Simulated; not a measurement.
An unnamed-code run. Input:

Unnamed-code input:
```yaml
crystal:
  lattice:
    - [0.0, 3.0313651379, 3.0313651379]
    - [3.0313651379, 0.0, 3.0313651379]
    - [3.0313651379, 3.0313651379, 0.0]
  atoms:
    - { symbol: Al, position: [0.25, 0.25, 0.25] }
    - { symbol: Al, position: [0.75, 0.75, 0.75] }
    - { symbol: Au, position: [0.0, 0.0, 0.0] }
kpoints:
  mp_grid: { grid: [12, 12, 12] }
basis: { xc_grid: 2 }
hamiltonian:
  xc: pbe
  pseudopotentials: { kind: paw }
scf:
  occupations: { method: gaussian, width: 0.1 }
relax:
  f_tol: 0.01
  max_steps: 60
  cell: { stress_tol: 0.015 }
output: { eigenvalues: true }
```

Output (shortened):

```
Relaxation: its limit of steps is 60 (relax.max_steps)
Pseudopotentials: kind: paw
Pseudopotential: Al, paw, valence charge 3
Pseudopotential: Au, paw, valence charge 19
Functional definition: PBE
Crystal: 3 atoms, lattice volume = 55.711 Å³
Basis set: ecut = 420 eV, 1067 PW (Γ), exchange–correlation on 60×60×60 points (8 copies of the dense FFT grid, shifted against one another)
Bands: 17, of which v1, the nominal top of the filled ones, is band 13 counted from 1 (12 counted from 0)
Symmetry: 48 space group operations
Space group: Fm-3m (ITA 225), of the structure as read, at distance tolerance 3.8e-5 Å
k-points: 72 of 1728
Initial wavefunctions: pseudopotential atomic-orbital guess
Eigensolver: davidson
Functional: x = pbe(κ = 0.804, μ = 0.2195149727645171), c = pbe(β = 0.06672455060314922)
SCF iter   1: F=—  HF=-14225.636729 eV  |F-HF|=—  |Δ(HF+E_count)|=         —  Δρ=2.75e-3  dr2=4.07e-3  ethr=1.77e-3  ⟨swp⟩=5.2  Hψ=6110  notcnv=0
all-band conjugate gradients solve this SCF's bands
preconditioner: auto → Kerker (q_TF=auto, 2.387 Å⁻¹)
SCF iter   2: F=—  HF=-14225.637042 eV  |F-HF|=—  |Δ(HF+E_count)|=   3.13e-4  Δρ=1.18e-3  dr2=7.81e-4  ethr=1.63e-5  ⟨swp⟩=2.3  Hψ=2275  notcnv=0
SCF iter   3: F=—  HF=-14225.637418 eV  |F-HF|=—  |Δ(HF+E_count)|=   3.75e-4  Δρ=6.37e-4  dr2=3.03e-4  ethr=3.12e-6  ⟨swp⟩=1.1  Hψ=1199  notcnv=0
SCF iter   4: F=—  HF=-14225.637628 eV  |F-HF|=—  |Δ(HF+E_count)|=   2.10e-4  Δρ=1.42e-4  dr2=2.07e-5  ethr=1.21e-6  ⟨swp⟩=2.0  Hψ=1715  notcnv=0
SCF iter   5: F=—  HF=-14225.637602 eV  |F-HF|=—  |Δ(HF+E_count)|=   2.55e-5  Δρ=5.36e-5  dr2=2.91e-6  ethr=8.29e-8  ⟨swp⟩=2.0  Hψ=1752  notcnv=0
SCF iter   6: F=—  HF=-14225.637603 eV  |F-HF|=—  |Δ(HF+E_count)|=   9.75e-7  Δρ=1.56e-5  dr2=1.45e-7  ethr=1.17e-8  ⟨swp⟩=2.0  Hψ=1778  notcnv=0
SCF iter   7: F=-14225.637603 eV  HF=-14225.637603 eV  |F-HF|=5.91e-10  |Δ(HF+E_count)|=   3.22e-8  Δρ=1.84e-6  dr2=1.74e-9  ethr=4.00e-10  ⟨swp⟩=5.6  Hψ=5275  notcnv=0
SCF 1 converged in 7 iterations: F = -14225.637603 eV  dr2 = 1.74e-9
relax step   1: F+E_penalty+E_count = -14225.63760316 eV  Δ(F+E_penalty+E_count) = +0.000e0 eV  max|allowed force component| = 2.274e-17 eV/Å  Δτ_max = 0.0000 Å  P = -0.093 GPa  Ω = 55.711 Å³  (7 SCF iters, dr2 threshold 1.00e-7 eV, accepted)
density extrapolation: transplant  |δρ|_rms = 5.071e-2 e/Å³  SAD shift = 1.090e-3 e/Å³
Crystal: 3 atoms, lattice volume = 55.644 Å³
Initial density: handed on by an earlier stage of this run
Initial wavefunctions: those handed on with the density
iter 1 solved again at ethr=5.99e-8 eV; its pass at ethr=3.10e-3 eV (dr2=1.50e-5 eV) is discarded
SCF iter   1: F=—  HF=-14225.637685 eV  |F-HF|=—  |Δ(HF+E_count)|=         —  Δρ=1.60e-4  dr2=2.26e-5  ethr=5.99e-8  ⟨swp⟩=2.1  Hψ=6864  notcnv=0
preconditioner: auto → Kerker (q_TF=auto, 2.388 Å⁻¹)
SCF iter   2: F=—  HF=-14225.637637 eV  |F-HF|=—  |Δ(HF+E_count)|=   4.80e-5  Δρ=5.97e-5  dr2=1.91e-6  ethr=5.99e-8  ⟨swp⟩=2.5  Hψ=1838  notcnv=0
SCF iter   3: F=—  HF=-14225.637637 eV  |F-HF|=—  |Δ(HF+E_count)|=   4.62e-7  Δρ=2.47e-5  dr2=2.28e-7  ethr=7.65e-9  ⟨swp⟩=2.1  Hψ=1986  notcnv=0
SCF iter   4: F=-14225.637637 eV  HF=-14225.637637 eV  |F-HF|=3.27e-9  |Δ(HF+E_count)|=   8.40e-9  Δρ=3.74e-6  dr2=8.03e-9  ethr=8.60e-11  ⟨swp⟩=3.0  Hψ=5036  notcnv=0
SCF 2 converged in 4 iterations: F = -14225.637637 eV  dr2 = 8.03e-9
relax step   2: F+E_penalty+E_count = -14225.63763670 eV  Δ(F+E_penalty+E_count) = -3.354e-5 eV  max|allowed force component| = 4.202e-17 eV/Å  Δτ_max = 0.0000 Å  P = +0.035 GPa  Ω = 55.644 Å³  energy of the carried Pulay correction = +2.122e-5 eV  (4 SCF iters, dr2 threshold 2.15e-8 eV, accepted)
density extrapolation: transplant  |δρ|_rms = 5.077e-2 e/Å³  SAD shift = 2.965e-4 e/Å³
Crystal: 3 atoms, lattice volume = 55.662 Å³
iter 1 solved again at ethr=4.51e-9 eV; its pass at ethr=3.10e-3 eV (dr2=1.13e-6 eV) is discarded
SCF iter   1: F=—  HF=-14225.637676 eV  |F-HF|=—  |Δ(HF+E_count)|=         —  Δρ=4.40e-5  dr2=1.72e-6  ethr=4.51e-9  ⟨swp⟩=2.1  Hψ=6856  notcnv=0
preconditioner: auto → Kerker (q_TF=auto, 2.388 Å⁻¹)
SCF iter   2: F=—  HF=-14225.637633 eV  |F-HF|=—  |Δ(HF+E_count)|=   4.30e-5  Δρ=1.56e-5  dr2=1.32e-7  ethr=4.51e-9  ⟨swp⟩=2.3  Hψ=1819  notcnv=0
SCF iter   3: F=—  HF=-14225.637633 eV  |F-HF|=—  |Δ(HF+E_count)|=   3.64e-8  Δρ=6.34e-6  dr2=1.41e-8  ethr=5.29e-10  ⟨swp⟩=2.1  Hψ=2049  notcnv=0
SCF iter   4: F=-14225.637633 eV  HF=-14225.637633 eV  |F-HF|=4.18e-11  |Δ(HF+E_count)|=   2.16e-9  Δρ=8.14e-7  dr2=1.95e-10  ethr=1.20e-11  ⟨swp⟩=4.4  Hψ=4225  notcnv=0
SCF 3 converged in 4 iterations: F = -14225.637633 eV  dr2 = 1.95e-10
relax step   3: F+E_penalty+E_count = -14225.63763291 eV  Δ(F+E_penalty+E_count) = +3.786e-6 eV  max|allowed force component| = 5.243e-17 eV/Å  Δτ_max = 0.0000 Å  P =  0.000 GPa  Ω = 55.662 Å³  energy of the carried Pulay correction = +1.545e-5 eV  (4 SCF iters, dr2 threshold 3.00e-9 eV, accepted)
Crystal: 3 atoms, lattice volume = 55.662 Å³
Initial wavefunctions: pseudopotential atomic-orbital guess (no wavefunctions were taken with the density)
iter 1 solved again at ethr=1.64e-8 eV; its pass at ethr=3.10e-3 eV (dr2=4.10e-6 eV) is discarded
SCF iter   1: F=—  HF=-14225.637651 eV  |F-HF|=—  |Δ(HF+E_count)|=         —  Δρ=2.26e-6  dr2=5.37e-10  ethr=1.64e-8  ⟨swp⟩=3.9  Hψ=9940  notcnv=0
preconditioner: auto → Kerker (q_TF=auto, 2.388 Å⁻¹)
SCF iter   2: F=—  HF=-14225.637611 eV  |F-HF|=—  |Δ(HF+E_count)|=   3.98e-5  Δρ=1.17e-6  dr2=1.46e-10  ethr=2.15e-12  ⟨swp⟩=3.2  Hψ=2679  notcnv=0
SCF iter   3: F=—  HF=-14225.637611 eV  |F-HF|=—  |Δ(HF+E_count)|=  2.18e-10  Δρ=2.75e-7  dr2=1.21e-11  ethr=1.00e-12  ⟨swp⟩=1.0  Hψ=1242  notcnv=0
SCF iter   4: F=-14225.637611 eV  HF=-14225.637611 eV  |F-HF|=7.28e-12  |Δ(HF+E_count)|=  9.09e-12  Δρ=5.40e-8  dr2=1.28e-12  ethr=1.00e-12  ⟨swp⟩=5.7  Hψ=5289  notcnv=0
SCF 4 converged in 4 iterations: F = -14225.637611 eV  dr2 = 1.28e-12
relax step   4: F+E_penalty+E_count = -14225.63761132 eV  Δ(F+E_penalty+E_count) = +2.160e-5 eV  max|allowed force component| = 3.585e-17 eV/Å  Δτ_max = 0.0000 Å  P =  0.000 GPa  Ω = 55.662 Å³  stress off target by 2.45e-4 GPa  SCF on the basis re-selected at this cell (its energy is not comparable with the rows above)  (4 SCF iters)
basis re-selected at this cell: Δ(F+E_penalty+E_count) = +2.160e-5 eV, ΔP =  0.000 GPa vs the last step
the relaxation is at rest under the 48 symmetry operations that the run kept from its start: a minimum is not shown …
SCF converged after 4 iterations
Stability not checked (too_few_readings)
Free energy (F): -14225.637611 eV
Harris-Foulkes:  -14225.637611 eV  (|F-HF|=7.28e-12)
Internal energy: -14225.632929 eV  (E = F + TS)
E sigma→0 (E₀):  -14225.635270 eV
Entropy (-TS):   -0.004683 eV (-1.561 meV/atom)
Fermi energy:    10.830595 eV
--- Per-component energies (eV) ---
  E_band       = -382.605948
  E_kinetic    = 648.718556
  E_local      = -3002.054579  (includes V_loc(G=0)·N_el)
  E_nonlocal   = 88.508871
  E_hartree    = 1290.951030
  E_xc         = -308.838491
  E_vxc        = -335.118573  (∫ρ·V_xc dr)
  E_paw        = -10638.242436  (= ΣΔE_a)
  E_vpaw       = -364.563650  (= ΣTr[D̂ρ^β])
  E_aug_tail   = 0.001404  (compensation charges beyond the density's cutoff)
  E_ewald      = -2304.677284
  E_smearing   = -0.004683  (= −TS)
  E_closure    = 0.000000  (closes the sum)
  Σ components = -14225.637611   (vs F -14225.637611, Δ=0.00e0)
  [band-id]    e_kinetic+e_local+e_nonlocal+2·e_hartree+e_vxc+e_vpaw+e_augmentation_tail = -382.605910   (vs E_band -382.605948, Δ=3.82e-5)
--- Forces (eV/Å), atoms counted from 1 ---
  atom   1  Al     0.00000000     0.00000000     0.00000000
  atom   2  Al     0.00000000     0.00000000     0.00000000
  atom   3  Au     0.00000000     0.00000000     0.00000000
  max |Σ_I F_I| component: 4.16e-17 eV/Å
--- Stress (GPa, compression-positive) ---
       -0.000245       0.000000       0.000000
        0.000000      -0.000245       0.000000
        0.000000       0.000000      -0.000245
  P = ⅓ Tr σ = -0.0002 GPa (-0.002 kbar)
  The stress holds the Pulay correction. Without it, at fixed plane waves, as pw.x and ABINIT print it: P = -0.0507 GPa
  The stress includes an estimate of the error left by incomplete SCF convergence (largest component  0.0000 GPa; it does not cover the PAW one-centre terms).
--- Band table (eV; the first three rows and the last of 72) ---
  k-point 0: bands = ["-96.2587", "-47.6427", "-47.6427", "-47.6427", "0.4895", "4.3936", "4.3936", "4.3936", "5.3191", "5.3191", "12.8484", "13.7611", "13.7611", "13.7611", "14.6041", "14.6041", "14.6041"]
  k-point 1: bands = ["-96.2587", "-47.6428", "-47.6427", "-47.6427", "0.5786", "4.3626", "4.4161", "4.4161", "5.3142", "5.3142", "12.1981", "13.0936", "13.3570", "13.3570", "15.0366", "15.0366", "15.5581"]
  k-point 2: bands = ["-96.2587", "-47.6429", "-47.6427", "-47.6427", "0.8414", "4.2843", "4.4747", "4.4747", "5.3072", "5.3072", "10.4869", "12.7432", "12.7432", "13.2209", "15.3752", "15.3752", "15.7662"]
  k-point 71: bands = ["-96.2587", "-47.6433", "-47.6433", "-47.6430", "3.9381", "3.9381", "4.6738", "4.7272", "5.1720", "5.7352", "6.8617", "6.8617", "8.6875", "14.8265", "14.8265", "15.9363", "16.0927"]
  band table: 17 of 17 bands, residual norms ≤ 1.0e-3 eV
--- Relaxed structure (3 steps of the walk, 3 accepted, 1 SCFs on fresh bases) ---
  F+E_penalty+E_count = -14225.63761132 eV   max|allowed force component| = 3.585e-17 eV/Å   (the final SCF, on the basis selected at the relaxed cell)
to start a new deck from the relaxed geometry:
  cell:  # Å, volume = 55.6622 Å³
    - [0.0, 3.0304709655146804, 3.0304709655146804]
    - [3.0304709655146804, 0.0, 3.0304709655146804]
    - [3.0304709655146804, 3.0304709655146804, 0.0]
  atoms:
    - { symbol: Al, position: [0.25, 0.25, 0.25] }
    - { symbol: Al, position: [0.75, 0.75, 0.75] }
    - { symbol: Au, position: [0.0, 0.0, 0.0] }
```

Cost: very roughly 13 core-seconds on shared cores.

The PBE relaxation kept the symmetry of its start. Spin–orbit coupling is left out wherever it is not named.

Potentials: the later of the program's two PAW sets.

The unnamed code is a plane-wave DFT program.
